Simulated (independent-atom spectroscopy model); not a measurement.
## Angle-resolved photoemission from 1.1 nm CoSi₂ on MgO

Calculated: angle-resolved photoelectron peak ratio of a uniform film on a substrate, with effective attenuation lengths from TPP-2M inelastic mean free paths (nominal band gaps) corrected for elastic scattering by the single-scattering albedo, Dirac-Hartree-Slater cross sections, magic-angle geometry in the dipole approximation. Angles are from the surface normal. Film CoSi₂ (4.84 g/cm³) on MgO (3.58 g/cm³), photon energy 1253.6 eV, peaks Co 2p3/2 (film) and O 1s (substrate).

Attenuation lengths: 0.884 nm for the film peak in the film, 1.24 nm for the substrate peak in the film and 1.59 nm in the substrate.

The ratio is R = R∞·[1 − exp(−d/(L_f cos θ))]/exp(−d/(L_s cos θ)), with L_f and L_s the first two lengths and R∞ = 1.091 the ratio of the bulk signals, which holds the third.

```
emission angle (°)  film/substrate ratio
                 0                  1.88
                10                  1.92
                20                  2.05
                30                  2.31
                40                  2.78
                45                  3.16
                50                  3.70
                55                  4.52
```
